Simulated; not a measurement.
A scan (energy against volume; even scaling of the relaxed cell, symmetry kept) gave these values. Method: r2SCAN (plane waves to 500 eV, PAW, scalar-relativistic).

| Quantity | Value |
|---|---|
| Bulk modulus B₀ (third-order Birch-Murnaghan fit) | 129 GPa |
| Pressure derivative B₀′ (fit) | 4.7 |
| Equilibrium volume of the fit | 13.58 Å³/atom |

Problem. Of these crystals, all scanned alike, which one is it?
A. Rh (fcc, Cu type)
B. YN (rock salt)
C. BN (zinc blende)
D. Cu₃N (ReO3 type, space group Pm-3m)

Solution. D, Cu₃N (ReO3 type, space group Pm-3m). The others have, for the bulk modulus: Rh 282 GPa, YN 169 GPa, BN 391 GPa

All were relaxed with their symmetry unable to fall. Cu3N is run without spin polarisation. Rh is run without spin polarisation. YN is run without spin polarisation.

(Under strain, the slope of the energy per volume gives the stress and its curvature an elastic modulus.)
